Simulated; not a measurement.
CaCd2Sb2:
Space group P-3m1 (No. 164); a = b = 4.681 Å, c = 7.626 Å, α = β = 90.00°, γ = 120.00°

| atom | site | symmetry | x | y | z |
|---|---|---|---|---|---|
| Ca | 1a | -3m. | 0.0000 | 0.0000 | 0.0000 |
| Cd | 2d | 3m. | 0.6667 | 0.3333 | 0.3700 |
| Sb | 2d | 3m. | 0.3333 | 0.6667 | 0.2381 |

Relaxed at zero pressure with r²SCAN (plane waves, PAW).

### Question
The volume is raised by 9 % and shape and atoms relax at that volume. What pressure results, and how do the axes share the change?

### Answer
-3.1 GPa; a 2.5 %, b 2.5 %, c 3.7 %; the energy rises by 28 meV/atom.

### Question
The gap sampled on the k-mesh is 0.54 eV before. And after?

### Answer
0.35 eV.

### Question
Give the new structure.

### Answer

Space group P-3m1 (No. 164); a = b = 4.800 Å, c = 7.907 Å, α = β = 90.00°, γ = 120.00°

| atom | site | symmetry | x | y | z |
|---|---|---|---|---|---|
| Ca | 1a | -3m. | 0.0000 | 0.0000 | 0.0000 |
| Cd | 2d | 3m. | 0.6667 | 0.3333 | 0.3688 |
| Sb | 2d | 3m. | 0.3333 | 0.6667 | 0.2445 |

The phase is kept; no other phase was compared at this pressure.

The first step of the workflow began from a Materials Project structure, measured or hypothetical; the Crystallography Open Database files this formula in space group No. 164, but the cells were not matched. Whether it is the stable phase at ambient conditions was not checked. Symmetry was held in the r²SCAN relaxation; its stability against distortions is not shown here. Spin–orbit coupling is left out wherever it is not named.

Potentials: the later of the program's two PAW sets.
